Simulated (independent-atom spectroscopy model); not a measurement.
## Electron backscattering and penetration of Ti₅As₃

Material: Ti₅As₃, density 5.994 g/cm³ (from a DFT-relaxed cell). Monte Carlo simulation with 6000 electron tracks, free-atom Dirac elastic cross sections and the Joy-Luo stopping power; no straggling, secondaries or channelling.

Beam tilt 70° from the normal.

| beam (keV) | backscatter coefficient | mean exit energy / beam energy | depth holding 99 % of tracks (nm) | median deposition depth (nm) | radius holding 90 % of exits (nm) |
| --- | --- | --- | --- | --- | --- |
| 5 | 0.56 | 0.79 | 140 | 33 | 89 |
| 25 | 0.58 | 0.81 | 2000 | 500 | 1200 |
| 50 | 0.58 | 0.82 | 6300 | 1700 | 3900 |

Run: 1.6 s of CPU time on 1 thread of Intel(R) Xeon(R) Processor @ 2.60GHz (shared host), peak memory 0.87 GiB.
